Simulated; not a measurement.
In the unnamed program at the PBEsol level (PAW), LiNbO₃ in the trigonal phase (R-3c; Li on 6a, Nb on 6b, O on 18e) relaxes to a = 5.183 Å, c = 13.648 Å. Li has 3 nearest neighbours from 1.97 Å (trigonal planar); Nb has 6 nearest neighbours from 1.98 Å (octahedral). Against the elements it lies at -2.56 eV/atom, with no fitted shifts.

The Kohn–Sham gap is 2.55 eV (indirect). HSE06 on the same cell gives 3.96 eV. Gap from PBEsol with spin–orbit coupling: 2.55 eV. Electrons at the band edge weigh 0.32, 0.53, 6.9 mₑ (principal values). The hole mass is 1.3, 2.1, 2.1 mₑ (principal values).

An equation-of-state fit gives a bulk modulus of 151 GPa. The relaxed-ion elastic constants in GPa are C11 = 281, C12 = 70.8, C13 = 99.6, C14 = -30.7, C33 = 268, C44 = 101. The elastic constants imply a Debye temperature near 681 K. Perturbation theory gives ε∞ = 6.14 (xx = yy), 6.85 (zz). Born charges are Li +1.13, Nb +8.62, O -3.25 e.

The first step of the workflow began from a Materials Project structure, measured or hypothetical; the Crystallography Open Database files this formula in space group No. 167, but the cells were not matched. It is not the phase usual at ambient conditions (space group No. 161). Symmetry was held in the PBEsol relaxation; whether a distortion lowers the energy is not shown. The run is not spin-polarised. The references are the lowest solids computed at this level, not always the standard phases (solids in place of the gases). Scalar-relativistic: spin–orbit coupling is off unless named, which matters more the heavier the elements.

Potentials: the earlier of the program's two PAW sets. The files were generated under PBE; for other functionals the program regenerates the frozen cores, and for LDA and PBEsol the local potential too.
